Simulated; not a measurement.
Input and command of a calculation (plane waves; scalar-relativistic PAW potentials unless the input names others):

```yaml
crystal:
  lattice:
    - [0.0, 5.4586893961, 5.4586893961]
    - [5.4586893961, 0.0, 5.4586893961]
    - [5.4586893961, 5.4586893961, 0.0]
  atoms:
    - { symbol: K, position: [0.7394232804, 0.7394232804, 0.7394232804] }
    - { symbol: K, position: [0.2394232804, 0.2394232804, 0.2394232804] }
    - { symbol: K, position: [0.5007399095, 0.5007399095, 0.5007399095] }
    - { symbol: Sc, position: [0.0019385191, 0.0019385191, 0.0019385191] }
    - { symbol: Cl, position: [0.778000083, 0.2300647707, 0.2300647707] }
    - { symbol: Cl, position: [0.2300647707, 0.2300647707, 0.778000083] }
    - { symbol: Cl, position: [0.2342032976, 0.7738615561, 0.7738615561] }
    - { symbol: Cl, position: [0.2300647707, 0.778000083, 0.2300647707] }
    - { symbol: Cl, position: [0.7738615561, 0.2342032976, 0.7738615561] }
    - { symbol: Cl, position: [0.7738615561, 0.7738615561, 0.2342032976] }
basis:
  ecutwfc: 420
kpoints:
  mp_grid: { grid: [4, 4, 4] }
hamiltonian:
  xc: pbe
scf:
  occupations: { method: gaussian, width: 0.05 }
  max_iter: [1, 2]
output:
  forces: true
  eigenvalues: true
  stress: true
```

```bash
dft run input.yaml --threads 2 --pin off --max-ram 5120MiB --backend cpu --events-out ev --progress --plain --runs-dir out
```

Problem. What will the program do with this input?

Solution. The program refuses it, because of a value of the wrong type (scf.max_iter: not typed → [1, 2]). Without that key it is accepted.

Abridged log:
```
Error: YAML parse error: error: line 25 column 13: expected string scalar
  --> <input>:25:13
   |
23 | scf:
24 |   occupations: { method: gaussian, width: 0.05 }
25 |   max_iter: [1, 2]
   |             ^ expected string scalar
26 | output:
27 |   forces: true
   |
```